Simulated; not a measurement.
CuH2O2:
```xyz
10
Lattice="1.4575 -5.1256 0.0000 1.4575 5.1256 0.0000 0.0000 0.0000 5.5070" Properties=species:S:1:pos:R:3 pbc="T T T"
Cu     1.4575    -3.4176     4.1845
Cu     1.4575     3.4176     1.4310
H      1.4575     0.1279     3.0473
H      1.4575    -0.1279     0.2939
H      1.4575     3.7353     4.3360
H      1.4575    -3.7353     1.5825
O      1.4575     0.3891     4.0044
O      1.4575    -0.3891     1.2509
O      1.4575     2.8598     4.7854
O      1.4575    -2.8598     2.0320
```
The run started spin-polarised and ended ferromagnetic.

Relaxed with PBEsol. Special points in fractions of this cell's reciprocal vectors: Γ (0.000, 0.000, 0.000); Y (-0.500, 0.500, 0.000); C0 (-0.270, 0.730, 0.000); Σ0 (0.270, 0.270, 0.000); Z (0.000, 0.000, 0.500); A0 (0.270, 0.270, 0.500); E0 (-0.270, 0.730, 0.500); T (-0.500, 0.500, 0.500); S (0.000, 0.500, 0.000); R (0.000, 0.500, 0.500).

List the band energies nearest the valence-band maximum at these points for the unnamed program at the PBEsol level (PAW).

In eV from the valence-band maximum; about four levels below and three above (degenerate sets whole), none deeper than 8.9 eV; points with the same levels are listed once.

| k | below | above |
|---|---|---|
| Γ ↑ | -1.75 -0.78 -0.20 -0.13 | 1.91 6.63 6.72 |
| Y ↑ | -1.34 -0.91 -0.08 0.00 | 3.79 4.40 6.45 |
| C0 ↑ | -1.60 -1.52 -0.62 -0.60 | 5.76 6.50 6.96 |
| Z ↑ | -1.09 -1.09 -0.17 -0.17 | 3.67 3.67 6.92 6.92 |
| A0 ↑ | -1.42 -1.42 -0.56 -0.56 | 5.82 5.82 7.74 7.74 |
| T ↑ | -1.07 -1.07 -0.04 -0.04 | 4.65 4.65 5.78 5.78 |
| S ↑ | -1.66 -1.41 -0.59 -0.55 | 5.85 6.38 6.76 |
| R ↑ | -1.39 -1.39 -0.50 -0.50 | 5.80 5.80 7.74 7.74 |
| Γ ↓ | -1.48 -1.41 -1.28 -0.37 | 0.93 0.99 2.08 |
| Y ↓ | -1.60 -1.44 -0.89 -0.48 | 1.05 1.12 3.91 |
| C0 ↓ | -1.80 -1.63 -1.11 -0.94 | 0.54 0.59 5.86 |
| Z ↓ | -1.55 -1.55 -0.61 -0.61 | 0.96 0.96 3.79 3.79 |
| A0 ↓ | -1.64 -1.64 -0.83 -0.83 | 0.59 0.59 5.89 5.89 |
| T ↓ | -1.53 -1.53 -0.60 -0.60 | 1.08 1.08 4.73 4.73 |
| S ↓ | -1.79 -1.65 -1.12 -0.92 | 0.61 0.63 5.93 |
| R ↓ | -1.66 -1.66 -0.81 -0.81 | 0.65 0.65 5.87 5.87 |

Space group Cmc2_1. The workflow started from a Materials Project entry (that database holds measured and hypothetical structures alike); the Crystallography Open Database files this formula in space group No. 36, but the cells were not matched. Whether it is the stable phase at ambient conditions was not checked. The cell was relaxed with PBEsol under the symmetry of its start. At this level the phase is mechanically unstable. The final state is ferromagnetic, chosen from 5 collinear starts compared on coarse meshes (ties went to the first, and starts can fall back to one state), not a proven ground state. No Hubbard U is applied. A crystal of weakly bound layers computed without a dispersion correction: the cell and the soft elastic constants depend strongly on that.

Potentials: the later of the program's two PAW sets.
